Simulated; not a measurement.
Input:

BeSe (zinc blende, F-43m), a = b = c = 5.162 Å, α = β = γ = 90.00°; the cell used has 2 atoms.

This is the r²SCAN-relaxed structure.

Question: All from DFT-r²SCAN with PAW potentials, unless another level is named. Predict the Young's modulus.

Answer: 138 GPa.

Question: And the elastic constants (relaxed ions, GPa)?

Answer: C11 = 135, C12 = 52.2, C44 = 70.6.

The r²SCAN relaxation kept the symmetry of its start. The volume moved by 27 % from the start of the relaxation.

Potentials: the later of the program's two PAW sets.
